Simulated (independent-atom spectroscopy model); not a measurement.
## Ir: photoelectron survey

Material: Ir, density 22.42 g/cm³ (nominal value). Simulated survey. Each area is atoms × Dirac-Hartree-Slater cross section × dipole angular factor (unpolarised light) × TPP-2M mean free path, with flat transmission and tabulated elemental binding energies, so there are no chemical shifts. The TPP-2M gap parameter is set to 0, which shortens the paths if the solid is an insulator. At this photon energy non-dipole terms are ignored and TPP-2M is extrapolated. Listed are full shells bound by more than 14 eV, with kinetic energy above 150 eV and area above 1 % of the strongest (a doublet is listed only if both partners pass the cuts on binding and kinetic energy, and then whole if its stronger partner passes 1 %); Auger lines and the 2s levels of N, O and F are left out, and shallow levels are bands in real solids.

Conditions: photon energy 2984.3 eV, 90° between source and analyser.

| binding energy (eV) | assignment | relative intensity |
| --- | --- | --- |
| 48.0 | Ir 5p3/2 | 4.9 |
| 60.8 | Ir 4f7/2 | 10.5 |
| 63.0 | Ir 5p1/2 | 2.5 |
| 63.8 | Ir 4f5/2 | 8.4 |
| 95.2 | Ir 5s | 2.4 |
| 296.3 | Ir 4d5/2 | 35.6 |
| 311.9 | Ir 4d3/2 | 25.6 |
| 495.8 | Ir 4p3/2 | 26.0 |
| 577.8 | Ir 4p1/2 | 11.9 |
| 691.1 | Ir 4s | 9.6 |
| 2040.0 | Ir 3d5/2 | 100.0 |
| 2116.0 | Ir 3d3/2 | 65.9 |
